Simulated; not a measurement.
CoCl$_{2}$:
Space group R-3m, hexagonal axes (No. 166); a = 3.429 Å, b = 3.429 Å, c = 18.561 Å, α = 90.00°, β = 90.00°, γ = 120.00°

| atom | site | symmetry | x | y | z |
|---|---|---|---|---|---|
| Co | 3a | -3m | 0.0000 | 0.0000 | 0.0000 |
| Cl | 6c | 3m | 0.0000 | 0.0000 | 0.2616 |
(The calculation used a cell of 3 atoms; values per cell refer to that cell.)
The run is spin-polarised.

Relaxed at zero pressure with PBEsol (plane waves, PAW).

### Question
The volume is raised by 3 % and shape and atoms relax at that volume. What pressure results, and how do the axes share the change?

### Answer
-0.1 GPa; a 0.1 %, b 0.1 %, c 2.8 %; the energy rises by 0 meV/atom.

### Question
Give the new structure.

### Answer

Space group R-3m, hexagonal axes (No. 166); a = 3.432 Å, b = 3.432 Å, c = 19.085 Å, α = 90.00°, β = 90.00°, γ = 120.00°

```csv
atom,site,symmetry,x,y,z
Co,3a,-3m,0.0000,0.0000,0.0000
Cl,6c,3m,0.0000,0.0000,0.2636
```

The phase is kept; no other phase was compared at this pressure.

The first step of the workflow began from a Materials Project structure, measured or hypothetical; the Crystallography Open Database files this formula in space group No. 166, but the cells were not matched. Its standing as an ambient phase is unchecked. The PBEsol relaxation kept the symmetry of its start; whether a distortion lowers the energy is not shown. Magnetic state: ferromagnetic, chosen from 4 collinear starts compared on coarse meshes (ties went to the first, and starts can fall back to one state), not a proven ground state. No Hubbard U is applied. A crystal of weakly bound layers computed without a dispersion correction: the cell and the soft elastic constants depend strongly on that.

Potentials: the earlier of the program's two PAW sets. The files were generated under PBE; for other functionals the program regenerates the frozen cores, and for LDA and PBEsol the local potential too.
